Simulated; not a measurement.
Theory: DFT PBE, scalar-relativistic, plane waves, PAW. All cells share a 420 eV cutoff and Γ-centred k meshes spaced at most about 0.3 Å⁻¹ (2π included). No spin polarisation.

The zero of energy is the elements' standard structures at the same level (F₂ as a molecule); no fitted shifts are applied.

These are static total energies at zero pressure. Kohn–Sham gaps at this level usually fall short of measured ones.

The competitors are the elements and 1 reference phase of this chemical system (from databases or known types: BeF2), relaxed at the same level; other known phases may be missing.

Q: Propose a crystal containing Be and F that lies within 0.1 eV/atom of the hull of database phases or under it, with a gap near 8.0 eV.

A: BeF₂, space group P1 (No. 1), at -3.255 eV/atom against the elements, with a gap of 8.02 eV on its mesh. Be on its first site is surrounded by 4 F at 1.56 Å; around Be on its second site lie 4 F at 1.56 Å; Be on its third site is surrounded by 4 F at 1.56 Å; F on its first site is surrounded by 2 Be at 1.56 Å; 8 more sites not described.

Space group P1 (No. 1). a = 4.857 Å, b = 4.868 Å, c = 8.103 Å, α = 91.29°, β = 91.09°, γ = 119.07°
```csv
atom,site,symmetry,x,y,z
Be,1a,1,0.3136,0.6502,0.0627
Be,1a,1,0.6885,0.3515,0.5628
Be,1a,1,0.3521,0.6842,0.4375
Be,1a,1,0.6463,0.3138,0.9370
F,1a,1,0.2852,0.7073,0.2506
F,1a,1,0.9886,0.3896,0.9882
F,1a,1,0.4131,0.9620,0.9710
F,1a,1,0.5615,0.5367,0.0398
F,1a,1,0.4713,0.4406,0.4580
F,1a,1,0.6135,0.0110,0.5092
F,1a,1,0.0435,0.5836,0.5337
F,1a,1,0.6229,0.3695,0.7495
```

The lowest competing phase:

```
phase       space group             source  share of atoms  ΔE_f (eV/atom)
 BeF2  P3_121 (No. 152)  Materials Project          1.0000          -3.252
```

The candidate lies level with it within the noise. The candidate matches no cell in the subsets of the Crystallography Open Database and the Materials Project at hand. Checks: phonons real on a 2×2×1 q mesh, imaginary between its points (to 50i cm⁻¹, which can come from the interpolation). The answer needn't be unique; the calculation gave this one.
